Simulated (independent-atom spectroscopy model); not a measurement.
**Ion backscattering of Hf₉W₄Se**

Material: Hf₉W₄Se, density 14.019 g/cm³ (from a DFT-relaxed cell). Simulated ion backscattering from a thin film (Rutherford cross sections with L'Ecuyer screening, mean atomic weights, no energy loss or resonances); ideal resolution, and atoms about as light as the ion give no peak.

Input settings:

```yaml
task: "rbs"
elements: ["Hf", "W", "Se"]
counts: [9, 4, 1]
density: 14.019   # g/cm^3
ion: "He"
ion_energy: 1.5   # MeV
scattering_angle: 170   # deg
```

Conditions: 1.5 MeV ⁴He ions, scattering angle 170°.

| energy (keV) | assignment | relative intensity | kinematic factor | cross section (b/sr) |
| --- | --- | --- | --- | --- |
| 1226 | Se | 2.5 | 0.8176 | 2.67 |
| 1372 | Hf | 100.0 | 0.9148 | 11.9 |
| 1376 | W | 46.9 | 0.9172 | 12.5 |
